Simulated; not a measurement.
N (atom) over the lowest of the grid places tried on the rigid (111) face of LaRu2, space group Fd-3m (No. 227) (last atom):

```
CELL_PARAMETERS angstrom
5.45251 0.00000 0.00000
-2.72626 4.72201 0.00000
0.00000 0.00000 24.56495
ATOMIC_POSITIONS crystal
La 0.33333 0.66667 0.34602
Ru 0.66667 0.33333 0.36868
La 0.00000 0.00000 0.39133
Ru 0.50031 0.49969 0.45747
Ru 0.50031 0.00063 0.45747
Ru 0.99937 0.49969 0.45747
La 0.00000 0.00000 0.52520
Ru 0.33333 0.66667 0.54480
La 0.66667 0.33333 0.56934
N 0.66667 0.83333 0.58951
```

All numbers below come from an electronic-structure code, DFT PBE, scalar-relativistic, plane waves, PAW. Settings: cutoff 420 eV, Γ-centred mesh 6×6×1 on the computed 10-atom cell, Gaussian smearing of 0.10 eV; no spin polarisation. A dipole correction removes the field between periodic images along c.

```
height over the highest slab atom (Å)  E − E_min (eV)  F_z (eV/Å)
                                -0.05           2.122        7.67
                                 0.20           0.611        4.22
                                 0.50           0.000        0.01
                                 0.80               ?           ?
                                 1.20           1.933       -4.22
                                 1.70           4.025       -3.90
                                 2.50           6.510       -2.26
                                 3.50           8.032       -0.92
```

(1) Fill in the missing row.

The slab stays rigid and the adatom is held in the plane, where a sideways force can remain, so the lowest energy shown is no adsorption minimum.

The grid of places doesn't hold the threefold sites of this hexagonal cell, which may bind more strongly.

Without spin polarisation the far tail lies too high for an open-shell atom.

Spin-orbit coupling is left out, which matters for the bands of heavy elements. Spin polarisation was left out, and a magnetic state may lie lower.

Answers

(1) At 0.80 Å: 0.458 eV and -2.78 eV/Å.

Wall time of the runs, where recorded: PBE cell relaxation (6 atoms), 10 s; PBE single point (7 runs, 10 atoms), 16 to 31 s each; PBE relaxation (10 atoms), 2.3 min. They ran on 4 threads of Arm Neoverse V2. Launch command: `dft run input.yaml --threads 4 --pin off --max-ram 10240MiB --backend cpu --events-out ev --progress --plain --runs-dir out`. Each time covers all that its run computed. The hosts were shared, and the program was a development build.
